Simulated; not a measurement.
Zn₄TeS₃:
```cif
data_S3TeZn4
_chemical_formula_sum 'Zn4 S3 Te1'
_space_group_name_H-M_alt 'P-4m2'
_space_group_IT_number 115
_space_group_name_Hall 'P -4 -2'
_cell_length_a 3.99203
_cell_length_b 3.99203
_cell_length_c 11.19498
_cell_angle_alpha 90.000
_cell_angle_beta 90.000
_cell_angle_gamma 90.000
loop_
_atom_site_label
_atom_site_type_symbol
_atom_site_symmetry_multiplicity
_atom_site_Wyckoff_symbol
_atom_site_fract_x
_atom_site_fract_y
_atom_site_fract_z
_atom_site_occupancy
Zn1 Zn 2 g 0.00000 0.50000 0.15003 1
S1 S 2 f 0.50000 0.50000 0.26720 1
Zn2 Zn 2 g 0.50000 0.00000 0.38387 1
S2 S 1 d 0.00000 0.00000 0.50000 1
Te1 Te 1 a 0.00000 0.00000 0.00000 1
```

Relaxed at zero pressure with the unnamed program at the PBE level (PAW).

Task: The volume is raised by 3 % and shape and atoms relax at that volume. What pressure results, and how do the axes share the change?

Result: -1.7 GPa; a 1.0 %, b 1.0 %, c 1.0 %; the energy rises by 4 meV/atom.

Task: The gap sampled on the k-mesh is 1.00 eV before. And after?

Result: 0.90 eV.

Task: Give the new structure.

Result: 
Space group P-4m2 (No. 115); a = b = 4.0305 Å, c = 11.3115 Å, α = β = γ = 90.00°

| atom | site | symmetry | x | y | z |
|---|---|---|---|---|---|
| Zn | 2g | 2mm. | 0.0000 | 0.5000 | 0.1496 |
| S | 2f | 2mm. | 0.5000 | 0.5000 | 0.2670 |
| Zn | 2g | 2mm. | 0.5000 | 0.0000 | 0.3838 |
| S | 1d | -4m2 | 0.0000 | 0.0000 | 0.5000 |
| Te | 1a | -4m2 | 0.0000 | 0.0000 | 0.0000 |

The phase is kept; no other phase was compared at this pressure.

The start of the workflow was typed in or built on a structure type; neither database checked (COD, Materials Project) lists it. Its standing as an ambient phase is unchecked. The PBE relaxation kept the symmetry of its start; whether a distortion lowers the energy is not shown. Spin–orbit coupling is left out wherever it is not named.

Potentials: the earlier of the program's two PAW sets.
